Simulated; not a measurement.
Input:

CaGaSi:
```
CaGaSi
1.0
    4.14977     0.00000     0.00000
   -2.07489     3.59381     0.00000
    0.00000     0.00000     4.36403
Ca Ga Si
1 1 1
Direct
  0.66667   0.33333   0.00000
  0.00000   0.00000   0.50000
  0.33333   0.66667   0.50000
```

This is the PBE-relaxed structure.

Task: All from the unnamed program at the PBE level (PAW), unless another level is named. Predict the electronic character.

Result: metallic (no gap).

Task: Give the formation energy from the elements (no fitted shifts).

Result: -0.45 eV/atom.

Task: Predict the density of states at the Fermi level.

Result: 0.31 states/eV per atom (mean over ±0.08 eV).

Space group P-6m2. The first step of the workflow began from a Materials Project structure, measured or hypothetical; the Crystallography Open Database copy checked does not list it. With Ga and Si taken as one species the cell has the higher symmetry P6/mmm, so it may be an ordered model of a mixed-site phase. Its standing as an ambient phase is unchecked. The cell was relaxed with PBE under the symmetry of its start; its stability against distortions is not shown here. The references are the lowest solids computed at this level, not always the standard phases. Spin–orbit coupling is left out wherever it is not named.

Potentials: the later of the program's two PAW sets.
